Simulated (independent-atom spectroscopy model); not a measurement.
**X-ray reflectivity of TiO₂ / SiO₂ / CoSi₂ / Rh / Si**

Calculated: specular X-ray reflectivity by Parratt recursion with Névot-Croce roughness and Henke factors; no beam divergence or background; θ is the grazing angle of incidence, not 2θ. Photon energy 8047.8 eV; layers from the top.

```csv
layer,density (g/cm³),thickness (nm),roughness of its top (nm)
TiO₂,3.62,6.17,0.51
SiO₂,2.09,8.66,0.28
CoSi₂,4.39,23.4,0.8
Rh,10.93,52.9,0.95
Si,2.33,substrate,0.38
```

```
θ (°)  log₁₀ R
 0.06    -0.01
 0.07    -0.01
 0.08    -0.01
 0.09    -0.02
  0.1    -0.02
 0.11    -0.02
 0.12    -0.02
 0.13    -0.02
 0.14    -0.03
 0.15    -0.03
 0.16    -0.03
 0.17    -0.04
 0.18    -0.04
 0.19    -0.05
  0.2    -0.05
 0.21    -0.06
 0.22    -0.07
 0.23    -0.09
 0.24    -0.11
 0.25    -0.16
 0.26    -0.25
 0.27    -0.46
 0.28    -0.82
 0.29    -0.70
  0.3    -0.49
 0.31    -0.45
 0.32    -0.57
 0.33    -1.11
 0.34    -1.62
 0.35    -0.57
 0.36    -0.35
 0.37    -0.30
 0.38    -0.33
 0.39    -0.44
  0.4    -0.69
 0.41    -1.08
 0.42    -0.97
 0.43    -0.66
 0.44    -0.55
 0.45    -0.57
 0.46    -0.71
 0.47    -0.94
 0.48    -1.27
 0.49    -1.57
  0.5    -1.74
 0.51    -1.71
 0.52    -1.55
 0.53    -1.36
 0.54    -1.37
 0.55    -1.62
```

The reflectivity stays below one half from 0.27° on. Away from its ends the grid shows 4 minima deeper than 0.02 in log₁₀ R, and log₁₀ R is -1.6 at 0.55°.
